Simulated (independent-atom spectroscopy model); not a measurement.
# DyAl₂Si₂: calculated X-ray and electron spectroscopy data

Density 4.544 g/cm³ (from a cell in the Crystallography Open Database); formula mass 273 g/mol; mass fractions Dy 59.6 %, Al 19.8 %, Si 20.6 %.

**Electron mean free paths.** Calculated: TPP-2M for λ, Dirac partial waves of free atoms for elastic scattering, and the effective attenuation length L = λ(1 − 0.738 ω), ω being the single-scattering albedo. The TPP-2M gap parameter is set to 0, which shortens the paths if the solid is an insulator. Both formulas are extrapolated above 2 keV.

TPP-2M valence count per formula unit: 23; free-electron plasmon energy 17.8 eV.

| energy (eV) | inelastic λ (nm) | elastic (nm) | transport (nm) | albedo | attenuation length (nm) |
| --- | --- | --- | --- | --- | --- |
| 100 | 0.514 | 0.305 | 0.996 | 0.341 | 0.385 |
| 200 | 0.708 | 0.451 | 1.79 | 0.283 | 0.560 |
| 300 | 0.903 | 0.571 | 2.51 | 0.265 | 0.727 |
| 500 | 1.28 | 0.774 | 3.99 | 0.243 | 1.05 |
| 1200 | 2.45 | 1.34 | 10.6 | 0.188 | 2.11 |
| 4140 | 6.64 | 3.11 | 56.0 | 0.106 | 6.12 |
| 8000 | 11.5 | 5.01 | 149 | 0.072 | 10.9 |
| 9620 | 13.5 | 5.73 | 197 | 0.064 | 12.8 |

**Photon attenuation.** Calculated by the mixture rule from the Elam, Ravel and Sieber tables (narrow beam).

```
hν (keV)  μ/ρ (cm²/g)  half-value layer (mm)  photo (%)  coherent (%)  incoherent (%)
       5        326.6                0.00467       98.7           1.3             0.0
      30        10.21                  0.149       92.5           6.4             1.1
      80        3.671                  0.416       92.9           3.8             3.3
     126        1.163                   1.31       84.7           5.4             9.9
     129        1.098                   1.39       84.0           5.5            10.4
   140.5       0.8936                   1.71       81.6           5.8            12.6
     150       0.7656                   1.99       79.4           6.0            14.5
     194       0.4318                   3.53       69.1           6.7            24.2
     200       0.4053                   3.76       67.7           6.8            25.6
     511       0.1030                   14.8       22.5           4.5            73.0
```

**X-ray fluorescence.** Calculated with the Sherman equation for a thick sample under monochromatic light: primary fluorescence only, ideal detector. Only a fixed set of main lines is modelled (Kα, Kβ; from Sc Lℓ, Lη, Lα, Lβ1-4,6,15, Lγ1-3; from Gd Mα and Mβ, which are rough), and Siegbahn partners within 80 eV are merged at their weighted mean. Lines under 1 keV or 0.3 % are left out.

Conditions: 30 keV photons, incidence 45°, take-off 45° from the surface.

```tsv
energy (keV)	assignment	relative intensity	depth (μm)
1.291	Dy Mα1,2	0.94	1.3
5.743	Dy Lℓ	3.1	6.5
6.491	Dy Lα1,2	100.0	8.9
6.534	Dy Lη	1.8	9.0
7.204	Dy Lβ4	24.8	11
7.248	Dy Lβ1	85.1	12
7.370	Dy Lβ3	36.5	12
7.374	Dy Lβ6	1.4	12
7.636	Dy Lβ2,15	25.1	13
8.426	Dy Lγ1	10.0	7.8
8.737	Dy Lγ2,3	8.3	6.5
```

The depth is the 1/e sampling depth of each line in this geometry.

**Photoelectron survey.** Simulated survey. Each area is atoms × Dirac-Hartree-Slater cross section × dipole angular factor (unpolarised light) × TPP-2M mean free path, with flat transmission and tabulated elemental binding energies, so there are no chemical shifts. The TPP-2M gap parameter is set to 0, which shortens the paths if the solid is an insulator. At this photon energy non-dipole terms are ignored and TPP-2M is extrapolated. Listed are full shells bound by more than 14 eV, with kinetic energy above 150 eV and area above 1 % of the strongest (a doublet is listed only if both partners pass the cuts on binding and kinetic energy, and then whole if its stronger partner passes 1 %); Auger lines and the 2s levels of N, O and F are left out, and shallow levels are bands in real solids.

Conditions: photon energy 9251.7 eV, 60° between source and analyser.

Peaks as binding energy (eV) (assignment, relative intensity): 26.3 (Dy 5p, 3.2), 49.9 (Dy 5s, 1.7), 117.8 (Al 2s, 2.1), 149.7 (Si 2s, 2.9), 153.6 (Dy 4d, 10.8), 293.2 (Dy 4p3/2, 15.1), 333.5 (Dy 4p1/2, 9.0), 414.2 (Dy 4s, 9.8), 1292.0 (Dy 3d5/2, 28.5), 1333.0 (Dy 3d3/2, 21.4), 1559.0 (Al 1s, 29.1), 1676.0 (Dy 3p3/2, 61.2), 1839.0 (Si 1s, 37.8), 1842.0 (Dy 3p1/2, 35.2), 2047.0 (Dy 3s, 33.6), 7790.0 (Dy 2p3/2, 100.0), 8581.0 (Dy 2p1/2, 32.6), 9046.0 (Dy 2s, 9.0).
